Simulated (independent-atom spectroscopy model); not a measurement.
X-ray reflectivity of CuO / SiO₂

Calculated: specular X-ray reflectivity by Parratt recursion with Névot-Croce roughness and Henke factors; no beam divergence or background; θ is the grazing angle of incidence, not 2θ. Photon energy 8047.8 eV; layers from the top.

```csv
layer,density (g/cm³),thickness (nm),roughness of its top (nm)
CuO,6.2,12.3,1
SiO₂,2.2,substrate,0.91
```

(θ (°), log₁₀ R): (0.100, -0.01), (0.150, -0.01), (0.200, -0.01), (0.250, -0.04), (0.300, -0.12), (0.350, -0.30), (0.400, -0.72), (0.450, -1.54), (0.500, -2.68), (0.550, -2.03), (0.600, -1.92), (0.650, -2.09), (0.700, -2.47), (0.750, -3.17), (0.800, -4.07), (0.850, -3.40), (0.900, -3.17), (0.950, -3.22), (1.000, -3.45), (1.050, -3.90), (1.100, -4.78), (1.150, -5.16), (1.200, -4.51), (1.250, -4.35), (1.300, -4.43), (1.350, -4.69), (1.400, -5.18), (1.450, -6.22), (1.500, -6.42), (1.550, -5.73), (1.600, -5.60), (1.650, -5.69), (1.700, -5.97), (1.750, -6.47), (1.800, -7.52), (1.850, -7.81), (1.900, -7.08), (1.950, -6.95), (2.000, -7.06), (2.050, -7.34)

The reflectivity stays below one half from 0.4° on. Away from its ends the grid shows 5 minima deeper than 0.02 in log₁₀ R, and log₁₀ R is -7.3 at 2.05°.
